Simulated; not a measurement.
Li:
```xyz
2
Lattice="2.9909 0.0000 0.0000 -1.4955 2.5902 0.0000 0.0000 0.0000 4.8951" Properties=species:S:1:pos:R:3 pbc="T T T"
Li     0.0000     1.7268     1.2238
Li     1.4955     0.8634     3.6713
```

Relaxed with LDA.

Question: Decompose the optical modes at the zone centre into irreducible representations, and say which are infrared and Raman allowed.

Answer: Point group 6/mmm: Γ_opt = B1g + E2g. Infrared: none. Raman: E2g.

Question: Assign frequencies (DFPT, DFT-LDA with PAW potentials).

Answer: E2g 125, B1g 329 cm⁻¹.

Subscripts of B labels follow the axes of the standard setting.

Space group P6_3/mmc (hcp (Mg type)). The first step of the workflow began from a Materials Project structure, measured or hypothetical; the Crystallography Open Database files this formula in space group No. 194, but the cells were not matched. It is not the phase usual at ambient conditions (space group No. 229). The LDA relaxation kept the symmetry of its start; whether a distortion lowers the energy is not shown. As this level gives no gap, phonon frequencies hold no LO–TO term and depend on the k-mesh and smearing (Fermi–Dirac, 0.1 eV here).

Potentials: the earlier of the program's two PAW sets. The files were generated under PBE; for other functionals the program regenerates the frozen cores, and for LDA and PBEsol the local potential too.
